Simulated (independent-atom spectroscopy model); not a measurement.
# Ion backscattering of TbTiFe₁₁C

Material: TbTiFe₁₁C, density 7.812 g/cm³ (from a DFT-relaxed cell). Simulated ion backscattering from a thin film (Rutherford cross sections with L'Ecuyer screening, mean atomic weights, no energy loss or resonances); ideal resolution, and atoms about as light as the ion give no peak.

Conditions: 1.5 MeV ⁴He ions, scattering angle 170°.

| energy (keV) | assignment | relative intensity | kinematic factor | cross section (b/sr) |
| --- | --- | --- | --- | --- |
| 379 | C | 0.39 | 0.2526 | 0.0667 |
| 1075 | Ti | 6.5 | 0.7170 | 1.11 |
| 1128 | Fe | 100.0 | 0.7520 | 1.56 |
| 1357 | Tb | 56.6 | 0.9048 | 9.70 |
